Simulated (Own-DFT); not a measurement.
# Strain and stress in 4H SiC, 72 atoms (C36Si36)

Calculated results; nothing here was measured. They come from Own-DFT, an in-house plane-wave density functional program, since retired, whose code no person has reviewed. Each row is one single-point run on a periodic cell that was not relaxed, without spin or spin-orbit coupling.

Settings of every run: PBE; PseudoDojo norm-conserving scalar-relativistic files; cutoff 42 hartree; 4 x 4 x 3 k mesh centred on Gamma; Fermi-Dirac smearing of 0.1 eV.

Known limits: forces on such cells passed a denser k mesh, each cell not checked; stress not checked against mesh or cutoff.

Unstrained cell vectors in Å: (9.248, 0.000, 0.000); (-4.624, 8.009, 0.000); (0.000, 0.000, 10.068). The unstrained cell has measured lattice constants (interpolated for alloys), not those of this functional. That, the random moves and any unrelaxed bonds set the pressure at no strain. Each run strains this cell uniformly, with the atoms carried along. Every atom was also moved at random, by a Gaussian of width 0.05 Å on each axis. Strain is the symmetric tensor, in per cent. Stress is positive in tension, and the pressure is minus a third of its trace.

```
run,e_xx (%),e_yy (%),e_zz (%),e_yz (%),e_xz (%),e_xy (%),s_xx (GPa),s_yy (GPa),s_zz (GPa),s_yz (GPa),s_xz (GPa),s_xy (GPa),P (GPa),E (meV/atom)
1,0.98,1.54,-0.46,-1.46,1.76,-1.04,2.70,3.51,-10.65,-4.51,5.88,-3.57,1.48,27.6
2,1.26,-1.39,-0.88,-1.20,0.42,0.33,0.82,-11.67,-11.13,-4.05,1.19,0.83,7.32,0.0
3,0.41,1.24,1.06,-1.45,1.90,0.94,-0.64,2.83,-0.80,-4.77,6.19,3.74,-0.47,18.7
4,1.04,-1.54,0.42,-0.35,-0.46,0.87,-1.43,-11.93,-2.52,-1.07,-1.99,5.25,5.29,6.4
5,1.56,0.16,-0.67,0.19,-1.17,0.63,5.37,-3.97,-9.34,0.17,-3.24,2.58,2.65,3.5
6,-1.35,-1.16,-1.32,0.12,0.36,-1.30,-16.64,-12.24,-18.10,1.58,2.00,-8.60,15.66,63.8
7,1.55,-0.25,-0.80,1.35,-1.81,-1.92,2.99,-6.68,-10.16,5.29,-6.17,-8.47,4.61,20.6
8,-1.80,-1.20,-1.31,-0.36,1.50,-1.58,-18.01,-15.24,-15.96,-0.96,5.75,-8.12,16.40,49.7
9,1.63,0.06,-0.27,0.89,-1.17,0.64,4.20,-3.26,-6.84,2.36,-3.45,2.90,1.97,10.4
10,0.63,-0.02,-1.83,-0.96,-0.93,0.14,-2.77,-5.61,-17.71,-3.71,-3.86,-0.66,8.70,45.6
11,1.72,1.70,-0.73,-0.79,0.02,-0.82,6.62,4.66,-10.37,-3.98,-0.62,-4.45,-0.30,6.7
12,-1.14,0.25,1.35,0.55,0.67,1.09,-10.45,-4.95,2.68,0.25,1.89,5.23,4.24,8.6
13,-0.54,0.46,-1.43,-0.70,0.91,0.74,-6.71,-2.67,-16.97,-2.46,2.88,3.16,8.78,17.4
14,-0.42,0.96,-1.00,1.03,0.80,0.71,-6.41,-1.32,-12.78,4.03,2.15,4.28,6.83,22.5
15,-1.36,-0.72,1.86,0.52,0.15,-1.21,-11.55,-9.79,3.90,1.47,1.05,-4.52,5.81,26.9
16,1.12,1.77,-0.17,0.56,1.31,-0.66,1.48,4.58,-7.25,2.50,4.67,-3.65,0.40,38.2
17,1.34,-0.05,0.05,0.82,1.14,0.27,?,?,?,?,?,?,?,?
```

E is the free energy for each atom above the lowest run shown.

## Worked fit

Each stress component was fitted by least squares to a constant and the strains of the runs shown, as fractions, with shears doubled. Shear strains stay in the fit of a normal stress only where such slopes are resolved. The slopes, in GPa:

| stress | at no strain | per e_xx | per e_yy | per e_zz | scatter |
|---|---|---|---|---|---|
| s_xx | -5.0 | 579 ± 25 | 122 ± 28 | 63 ± 28 | 1.12 |
| s_yy | -5.4 | 89 ± 18 | 530 ± 20 | 41 ± 20 | 0.81 |
| s_zz | -6.7 | 90 ± 22 | -27 ± 24 | 657 ± 24 | 0.98 |

Each shear stress against twice its own strain: yz 190 ± 13, xz 176 ± 12, xy 234 ± 15 GPa. These are stiffnesses along x, y and z of the frame in which the cell vectors are given, which need not be the crystal's axes. The atoms are held to the strained lattice; where symmetry lets them move under strain, relaxing them would lower some slopes. The table should be nearly symmetric about its diagonal, and what it lacks of that shows the noise. A ninth of its sum, 238 ± 7 GPa, estimates the bulk modulus near the mean pressure of these runs, 5.6 GPa, so it lies above the value at zero pressure.

## Withheld run

Question: what normal stresses and pressure should run 17 give?

The fit gives s_xx = 2.7, s_yy = -4.4, s_zz = -5.2 and P = 2.3 GPa. The calculation gave 2.62, -3.06, -8.32 and P = 2.92 GPa.
